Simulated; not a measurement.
Here is the system:

CoO:
```yaml
crystal:
  lattice:
    - [3.10895, 0.00000, 0.00000]
    - [0.00000, 5.08825, 0.00000]
    - [0.00000, 0.00000, 5.30006]
  atoms:
    - { symbol: Co, position: [0.50000, 0.15716, 0.00870] }
    - { symbol: Co, position: [0.50000, 0.84284, 0.50870] }
    - { symbol: O, position: [0.50000, 0.18285, 0.36631] }
    - { symbol: O, position: [0.50000, 0.81715, 0.86631] }
    - { symbol: Co, position: [0.00000, 0.65716, 0.00870] }
    - { symbol: Co, position: [0.00000, 0.34284, 0.50870] }
    - { symbol: O, position: [0.00000, 0.68285, 0.36631] }
    - { symbol: O, position: [0.00000, 0.31715, 0.86631] }
```
The run is spin-polarised.

This is the PBEsol-relaxed structure.

All from DFT-PBEsol with PAW potentials, unless another level is named. Give the magnetic order.

antiferromagnetic.

Space group Cmc2_1. The workflow started from a Materials Project entry (that database holds measured and hypothetical structures alike); the Crystallography Open Database copy checked does not list it. It is not the phase usual at ambient conditions (space group No. 225). The cell was relaxed with PBEsol under the symmetry of its start, as lowered by the spin order; its stability against distortions is not shown here. Spin order of the final state: antiferromagnetic, chosen from 5 collinear starts compared on coarse meshes (ties went to the first, and starts can fall back to one state), not a proven ground state. No Hubbard U is applied.

Potentials: the later of the program's two PAW sets.
